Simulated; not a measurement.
LiNbSe2 in space group P6_3/mmc (No. 194; Se on 4f, Nb on 2b, Li on 2a), PBE+D3(BJ) (plane waves, PAW). The conduction-band minimum lies on the K–Γ line, 45 % of the way from K, with 6 equivalent valleys. Second derivatives d²E/dk² of the lowest band at one valley (eV·Å²), along Cartesian directions:

| direction | d²E/dk² |
|---|---|
| [100] | 13.80 |
| [010] | 12.62 |
| [001] | 19.11 |
| [110] | 12.03 |
| [101] | 16.46 |
| [011] | 15.87 |

Q: Find the principal effective masses, the density-of-states mass and the conductivity mass.

A: Off-diagonal terms follow from H_xy = H[110] − (H_xx + H_yy)/2, and m*/mₑ = 7.620 eV·Å² over each eigenvalue: 0.40, 0.52, 0.64. One valley's DOS mass (m₁m₂m₃)^(1/3) = 0.51, conductivity mass 3/(Σ 1/mᵢ) = 0.50 mₑ.

Q: What effective density of states Nc follows at 300 K for parabolic valleys?

A: Nc = 2.509e19 × 6 × (0.51)^(3/2) ≈ 5.5e19 cm⁻³.

Q: With the computed static dielectric constant 16.1 (mean of the diagonal), estimate a hydrogenic donor's binding energy and radius.

A: E = 13.606 eV × 0.50/16.1² ≈ 26 meV; a = 0.529 Å × ε/m* ≈ 17 Å. Semilocal masses tend to be too small where the gap is.

The cell is a constructed one: a structure type filled with these elements; the Crystallography Open Database copy checked does not list it. Whether it is the stable phase at ambient conditions was not checked. Symmetry was held in the PBE+D3(BJ) relaxation; of distortions, only those at the zone centre were tested. The run is not spin-polarised. Spin–orbit coupling is left out wherever it is not named.

Potentials: the later of the program's two PAW sets.
